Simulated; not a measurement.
## LaSi₂Ir₂ under compression: one row to predict

The cell was reached from a generator's guess, though it ends in a space group that the part of the Crystallography Open Database at hand lists for this formula.

Method: DFT PBE, scalar-relativistic, plane waves, PAW. Settings of the last relaxation (5-atom cell): 420 eV, 10×10×10 k points, Gaussian smearing of 0.10 eV, no spin polarisation.

```cif
data_structure
_symmetry_space_group_name_H-M 'I4/mmm'
_symmetry_Int_Tables_number 139
_cell_length_a 4.1418
_cell_length_b 4.1418
_cell_length_c 10.3653
_cell_angle_alpha 90.000
_cell_angle_beta 90.000
_cell_angle_gamma 90.000
_cell_volume 177.81
loop_
_atom_site_label
_atom_site_type_symbol
_atom_site_symmetry_multiplicity
_atom_site_Wyckoff_symbol
_atom_site_fract_x
_atom_site_fract_y
_atom_site_fract_z
_atom_site_occupancy
La1 La 2 a 0.00000 0.00000 0.00000 1
Si1 Si 4 e 0.00000 0.00000 0.37240 1
Ir1 Ir 4 d 0.00000 0.50000 0.25000 1
```

The cell was set to several volumes, with shape and atoms relaxed at each where symmetry leaves them free. Pressure is positive in compression, and energies count from the lowest row. No row has a gap on its mesh.

| row | V (Å³/atom) | P (GPa) | ΔE (meV/atom) |
| --- | --- | --- | --- |
| 1 | 15.648 | 26.24 | 152.6 |
| 2 | 16.181 | 17.74 | 79.8 |
| 3 | 16.714 | ? | ? |
| 4 | 17.248 | 4.78 | 7.7 |
| 5 | 17.781 | 0.00 | 0.0 |
| 6 | 18.315 | -3.84 | 6.5 |
| 7 | 18.848 | -6.88 | 24.5 |
| 8 | 19.559 | -9.80 | 62.1 |

Question: Find B = −V·ΔP/ΔV from rows 4 and 6 and from rows 1 and 2, and from the two its slope B′ and its value B0 at zero pressure.

Answer: Rows 4 and 6 give −(17.248 + 18.315)/2 × (-3.84 − (4.78))/(18.315 − 17.248) = 143.7 GPa at a mean pressure of 0.47 GPa. Rows 1 and 2 give −(15.648 + 16.181)/2 × (17.74 − (26.24))/(16.181 − 15.648) = 253.8 GPa at a mean pressure of 21.99 GPa. So B′ = (253.8 − 143.7)/(21.99 − (0.47)) = 5.12 and B0 = 143.7 − 5.12 × (0.47) = 141.3 GPa. A third-order Birch–Murnaghan fit to all the energies gives B0 = 140.8 GPa and B′ = 6.0.

Question: Estimate the pressure and energy of row 3.

Answer: From row 5, V0 = 17.781 × (1 + (0.00)/141.3) = 17.781 Å³/atom. Murnaghan's form P = (B0/B′)·[(V0/V)^B′ − 1] gives (141.3/5.12) × [(17.781/16.714)^5.12 − 1] = 10.29 GPa; the computed pressure is 10.64 GPa, so the estimate is off by -0.35 GPa. The work of compression from row 4, with the mean of the two pressures, gives ΔE = 7.7 + (10.29 + 4.78)/2 × (17.248 − 16.714)/160.2 × 1000 = 32.8 meV/atom (1 eV/Å³ = 160.2 GPa); the computed value is 33.0 meV/atom.

Spin–orbit coupling, which can matter for Ir, is left out. All volumes keep the k mesh of the relaxed cell. A later test with randomly moved atoms came back to the same energy, though modes that don't fit the test's cell weren't probed.

Wall times with 5 atoms in the input, where recorded: PBE cell relaxation (2 runs), 99 s to 3.5 min each; PBE fixed-volume relaxation (7 runs), 2.3 to 3.3 min each. They ran on one thread of Intel Xeon at 2.5 GHz (Skylake/Cascade Lake). Launch command: `dft run input.yaml --threads 1 --pin off --max-ram 2560MiB --backend cpu --events-out ev --progress --plain --runs-dir out`. Each time covers all that its run computed. The hosts were shared with other jobs. The program was a development build.
